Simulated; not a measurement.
With DFT-r²SCAN with PAW potentials, In3Ru in the tetragonal phase (P4_2/mnm; In on 8j, In on 4c, Ru on 4f) relaxes to a = 7.024 Å, c = 7.300 Å. Its formation energy from the elements is -0.24 eV/atom, with no fitted shifts.

The Kohn–Sham gap is 0.39 eV (indirect). The valence maximum lies on the A–Z line, 12 % of the way from A and the conduction minimum on the Γ–Z line, 78 % of the way from Γ (2 equivalent valleys).

The first step of the workflow began from a Materials Project structure, measured or hypothetical; the Crystallography Open Database copy checked does not list it. Whether it is the stable phase at ambient conditions was not checked. The cell was relaxed with r²SCAN under the symmetry of its start; its stability against distortions is not shown here. The run is not spin-polarised. The references are the lowest solids computed at this level, not always the standard phases. Spin–orbit coupling is left out wherever it is not named.

Potentials: the earlier of the program's two PAW sets. The files were generated under PBE; for other functionals the program regenerates the frozen cores, and for LDA and PBEsol the local potential too.
